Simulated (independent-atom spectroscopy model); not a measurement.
## Electron backscattering and penetration of ZrCu₅

Material: ZrCu₅, density 8.377 g/cm³ (from a cell in the Crystallography Open Database). Simulated by single-scattering Monte Carlo in a thick homogeneous target (6000 tracks per energy, so values carry statistical noise): Dirac partial-wave elastic cross sections of free atoms and continuous slowing down by the Joy-Luo formula, without straggling or secondary electrons. Tracks are followed down to 3 % of the beam energy or 100 eV, whichever is larger.

Beam tilt 60° from the normal.

| beam (keV) | backscatter coefficient | mean exit energy / beam energy | depth holding 99 % of tracks (nm) | median deposition depth (nm) | radius holding 90 % of exits (nm) |
| --- | --- | --- | --- | --- | --- |
| 7 | 0.52 | 0.77 | 180 | 46 | 110 |
| 25 | 0.53 | 0.79 | 1500 | 380 | 860 |
| 30 | 0.52 | 0.78 | 1900 | 530 | 1200 |

Run: 1.3 s of CPU time on 1 thread of Intel(R) Xeon(R) Processor @ 2.60GHz (shared host), peak memory 0.87 GiB.
